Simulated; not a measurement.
A starting guess for TeMo:

```xyz
4
Lattice="1.7310 -5.2633 0.0000 1.7310 5.2633 0.0000 0.0000 0.0000 4.3444" Properties=species:S:1:pos:R:3 pbc="T T T"
Te     1.7310    -1.4632     1.0861
Mo     1.7310    -4.4002     1.0861
Te     1.7310     1.4632     3.2583
Mo     1.7310     4.4002     3.2583
```

### Question
What pressure and largest force component does plane-wave PAW PBE find here?

### Answer
3.0 GPa and 0.53 eV/Å.

### Question
Cell and atoms are relaxed under the start's symmetry. What changes?

### Answer
The volume grows by 2.6 % and the energy changes by -37 meV/atom; space group Cmcm. Structure at the end of this first relaxation, on a coarse k-mesh:
```xyz
4
Lattice="1.7766 -5.0539 0.0000 1.7766 5.0539 0.0000 0.0000 0.0000 4.5228" Properties=species:S:1:pos:R:3 pbc="T T T"
Te     1.7766    -1.4539     1.1307
Mo     1.7766    -4.2971     1.1307
Te     1.7766     1.4539     3.3921
Mo     1.7766     4.2971     3.3921
```

The start of the workflow was typed in or built on a structure type; neither database checked (COD, Materials Project) lists it. Its standing as an ambient phase is unchecked. Symmetry was held in the PBE relaxation; whether a distortion lowers the energy is not shown. The run is not spin-polarised. Its formation energy is positive at this level, so the cell may be metastable or incomplete. Spin–orbit coupling is left out wherever it is not named.

Potentials: the earlier of the program's two PAW sets.
